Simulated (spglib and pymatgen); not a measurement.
Space group Pm-3m (No. 221); a = b = c = 5.092 Å, α = β = γ = 90.00°

```csv
atom,site,symmetry,x,y,z
La,3c,4/mm.m,0.0000,0.5000,0.5000
In,1a,m-3m,0.0000,0.0000,0.0000
```

**Question.** Decompose the zone-centre vibrations into irreducible representations and say which are IR or Raman active.

**Answer.** Point group m-3m, 4 atoms in the primitive cell, 12 modes. Γ = 3T1u + T2u. Acoustic: T1u. IR active: 2T1u. Raman active: none. Silent: T2u. (Labels as in phonopy's character tables, standard setting.)

Structure: Materials Project mp-20909, relaxed with DFT. Worked out with spglib and pymatgen to 0.01 Å.
